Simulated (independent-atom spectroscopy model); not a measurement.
## X-ray reflectivity of ZnO / GaP / WS₂ / NbN / GaAs

Simulated: specular X-ray reflectivity by Parratt recursion with Névot-Croce roughness and Henke factors; no beam divergence or background; θ is the grazing angle of incidence, not 2θ. Photon energy 8047.8 eV; layers from the top.

```
layer  density (g/cm³)  thickness (nm)  roughness of its top (nm)
  ZnO             4.95               6                       0.25
  GaP             4.11            3.25                       0.68
  WS₂             6.44            8.32                       0.45
  NbN             7.35            19.7                       0.25
 GaAs             5.32       substrate                       0.63
```

| θ (°) | log₁₀ R |
| --- | --- |
| 0.08 | -0.01 |
| 0.11 | -0.01 |
| 0.14 | -0.01 |
| 0.17 | -0.01 |
| 0.2 | -0.02 |
| 0.23 | -0.02 |
| 0.26 | -0.03 |
| 0.29 | -0.06 |
| 0.32 | -0.14 |
| 0.35 | -0.66 |
| 0.38 | -0.82 |
| 0.41 | -1.25 |
| 0.44 | -1.48 |
| 0.47 | -1.65 |
| 0.5 | -2.11 |
| 0.53 | -1.48 |
| 0.56 | -1.59 |
| 0.59 | -1.93 |
| 0.62 | -1.85 |
| 0.65 | -1.94 |
| 0.68 | -2.58 |
| 0.71 | -3.61 |
| 0.74 | -2.91 |
| 0.77 | -3.32 |
| 0.8 | -3.28 |
| 0.83 | -2.78 |
| 0.86 | -2.92 |
| 0.89 | -3.69 |
| 0.92 | -3.20 |
| 0.95 | -2.89 |
| 0.98 | -3.01 |
| 1.01 | -3.09 |
| 1.04 | -2.87 |
| 1.07 | -2.84 |
| 1.1 | -3.13 |
| 1.13 | -3.68 |
| 1.16 | -3.73 |
| 1.19 | -3.76 |
| 1.22 | -4.25 |
| 1.25 | -3.88 |
| 1.28 | -3.53 |
| 1.31 | -3.60 |
| 1.34 | -3.99 |
| 1.37 | -4.06 |
| 1.4 | -3.88 |
| 1.43 | -4.01 |
| 1.46 | -4.11 |
| 1.49 | -3.82 |
| 1.52 | -3.68 |
| 1.55 | -3.81 |

The reflectivity stays below one half from 0.35° on. Away from its ends the grid shows 9 minima deeper than 0.02 in log₁₀ R, and log₁₀ R is -3.8 at 1.55°. Above the critical angle this step would barely resolve the fastest fringes.
